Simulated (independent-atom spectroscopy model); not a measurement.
Simulated survey. Each area is atoms × Dirac-Hartree-Slater cross section × dipole angular factor (unpolarised light) × TPP-2M mean free path, with flat transmission and tabulated elemental binding energies, so there are no chemical shifts. The TPP-2M gap parameter is set to 0, which shortens the paths if the solid is an insulator. At this photon energy non-dipole terms are ignored and TPP-2M is extrapolated. Listed are full shells bound by more than 14 eV, with kinetic energy above 150 eV and area above 1 % of the strongest (a doublet is listed only if both partners pass the cuts on binding and kinetic energy, and then whole if its stronger partner passes 1 %); Auger lines and the 2s levels of N, O and F are left out, and shallow levels are bands in real solids. Conditions: photon energy 2984.3 eV, 45° between source and analyser; density 6.938 g/cm³.

**Question.** Every element of the compound shows at least one peak. Which elements are present, and in what ratio?

```
binding energy (eV)  relative intensity
               27.1                 4.5
               28.5                 2.4
               50.6                 2.9
               52.7                 4.1
               91.3                 2.6
              178.8                13.3
              181.1                 9.3
              329.8                31.2
              343.5                16.7
              430.3                15.8
              706.8                18.5
              719.9                 9.7
              844.6                13.8
             2223.0               100.0
             2307.0                49.2
             2532.0                21.2
```

In this model the signal per atom, relative to the largest, is 1.00 for the peak at 2223.0, 0.371 for the peak at 706.8.

**Answer.** Zr₂Fe. Assignments: 27.1 Zr 4p3/2, 28.5 Zr 4p1/2, 50.6 Zr 4s, 52.7 Fe 3p, 91.3 Fe 3s, 178.8 Zr 3d5/2, 181.1 Zr 3d3/2, 329.8 Zr 3p3/2, 343.5 Zr 3p1/2, 430.3 Zr 3s, 706.8 Fe 2p3/2, 719.9 Fe 2p1/2, 844.6 Fe 2s, 2223.0 Zr 2p3/2, 2307.0 Zr 2p1/2, 2532.0 Zr 2s. Intensity over signal per atom gives Zr 100.0/1.00 ≈ 100, Fe 18.5/0.371 ≈ 50, in the ratio 2 : 1.
